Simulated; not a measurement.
Input and command of a calculation (plane waves; scalar-relativistic PAW potentials unless the input names others):

```yaml
crystal:
  lattice:
    - [1.77581218, 0.0, 0.0]
    - [0.0, 1.77581218, 0.0]
    - [0.0, 0.0, 1.69124969]
  atoms:
    - { symbol: In, position: [0.5, 0.5, 0.5] }
    - { symbol: Rh, position: [0.0, 0.0, 0.0] }
basis:
  ecutwfc: 420
kpoints:
  mp_grid: { grid: [16, 16, 16] }
hamiltonian:
  xc: lda
scf:
  occupations: { method: gaussian, width: 0.15 }
  max_iter: 75
output:
  forces: true
  eigenvalues: true
  stress: true
```

```bash
dft run input.yaml --threads 1 --pin off --max-ram 1228MiB --backend cpu --events-out ev --progress --plain --runs-dir out
```

Abridged log:
```
Pseudopotentials: kind: paw
Pseudopotential: In, paw, valence charge 13, recommended cutoff 420 eV (normal)
Pseudopotential: Rh, paw, valence charge 17, recommended cutoff 420 eV (normal)
Functional definition: SPW92
Crystal: 2 atoms, lattice volume = 5.333 Å³
Basis set: ecut = 420 eV, 93 PW (Γ)
Bands: 19, of which v1, the nominal top of the filled ones, is band 15 counted from 1 (14 counted from 0)
Symmetry: 16 space group operations
Space group: P4/mmm (ITA 123), of the structure as read, at distance tolerance 1.7e-5 Å
k-points: 405 of 4096
Initial density: superposition of atomic densities (neutral atoms: chi_scale 0, normalization atom), corrected by the library's trained network
Initial wavefunctions: pseudopotential atomic-orbital guess
Functional: x = slater, c = lda
SCF iter   1: F=—  HF=-11500.048693 eV  |F-HF|=—  |Δ(HF+E_count)|=         —  Δρ=2.59e0  dr2=1.54e2  ethr=1.77e-3  ⟨swp⟩=24.2  Hψ=116038  notcnv=0  defer=8
SCF iter   2: F=—  HF=-11424.835248 eV  |F-HF|=—  |Δ(HF+E_count)|=    7.52e1  Δρ=1.12e0  dr2=2.25e1  ethr=1.77e-3  ⟨swp⟩=13.3  Hψ=63267  notcnv=0  defer=286
SCF iter   3: F=—  HF=-11423.266668 eV  |F-HF|=—  |Δ(HF+E_count)|=    1.57e0  Δρ=1.71e-1  dr2=4.18e-1  ethr=1.77e-3  ⟨swp⟩=11.1  Hψ=52524  notcnv=0  defer=325
SCF iter   4: F=—  HF=-11424.864280 eV  |F-HF|=—  |Δ(HF+E_count)|=    1.60e0  Δρ=6.55e-2  dr2=9.90e-2  ethr=1.39e-3  ⟨swp⟩=9.4  Hψ=36391  notcnv=0  defer=306
SCF iter   5: F=—  HF=-11424.930895 eV  |F-HF|=—  |Δ(HF+E_count)|=   6.66e-2  Δρ=8.35e-3  dr2=2.24e-3  ethr=3.30e-4  ⟨swp⟩=5.0  Hψ=25058  notcnv=0  defer=143
SCF iter   6: F=—  HF=-11424.930393 eV  |F-HF|=—  |Δ(HF+E_count)|=   5.02e-4  Δρ=7.63e-4  dr2=1.60e-5  ethr=7.48e-6  ⟨swp⟩=6.4  Hψ=28936  notcnv=0  defer=120
SCF iter   7: F=—  HF=-11424.930413 eV  |F-HF|=—  |Δ(HF+E_count)|=   1.94e-5  Δρ=2.14e-4  dr2=1.30e-6  ethr=5.33e-8  ⟨swp⟩=7.5  Hψ=35879  notcnv=0  defer=115
SCF iter   8: F=-11424.930412 eV  HF=-11424.930412 eV  |F-HF|=5.50e-8  |Δ(HF+E_count)|=   3.45e-7  Δρ=4.35e-5  dr2=4.83e-8  ethr=3.33e-10  ⟨swp⟩=45.3  Hψ=174941  notcnv=0
SCF 1 converged in 8 iterations: F = -11424.930412 eV  dr2 = 4.83e-8
  Residual-converged pass: ⟨swp⟩=1.2  Hψ=9396  notcnv=0  max |occ|·‖R‖ = 4.7e-6 eV (tolerance 6.7e-6 eV) dr2=4.83e-8  dr2_onsite=1.85e-8  max |Δocc| = 2.9e-7
SCF converged after 8 iterations
Free energy (F): -11424.930412 eV
Harris-Foulkes:  -11424.930412 eV  (|F-HF|=5.50e-8)
Internal energy: -11424.926463 eV  (E = F + TS)
E sigma→0 (E₀):  -11424.928438 eV
Entropy (-TS):   -0.003950 eV (-1.975 meV/atom)
Fermi energy:    124.918463 eV
--- Forces (eV/Å), atoms counted from 1 ---
  atom   1  In     0.00000000     0.00000000     0.00000000
  atom   2  Rh     0.00000000     0.00000000     0.00000000
--- Stress (GPa, compression-positive) ---
    16954.817785       0.000000       0.000000
        0.000000   16954.817785       0.000000
        0.000000       0.000000   16813.241553
  P = ⅓ Tr σ = 16907.6257 GPa (169076.257 kbar)
```

The run was meant for a cell not far from equilibrium. Find the fault.

The fault is a lattice far too small (lattice vectors times 0.529). Setting it back cures it. The run converged all the same, with an energy at zero smearing 155.7 eV/atom above the reference's, pressure 16907.63 GPa, largest force 0.000 eV/Å, no gap on the mesh, so convergence alone doesn't show that an input is right. A reference run of the cell with lattice vectors 3.3558 0.0000 0.0000; 0.0000 3.3558 0.0000; 0.0000 0.0000 3.1960 Å and the atoms in their places converged with pressure -17.65 GPa, largest force 0.000 eV/Å, no gap on the mesh.

Cost: 3 timed runs behind this (inputs of 2 atoms) needed 3.3 to 7.2 s of wall time each, on one thread (processor not recorded). The program was a development build.
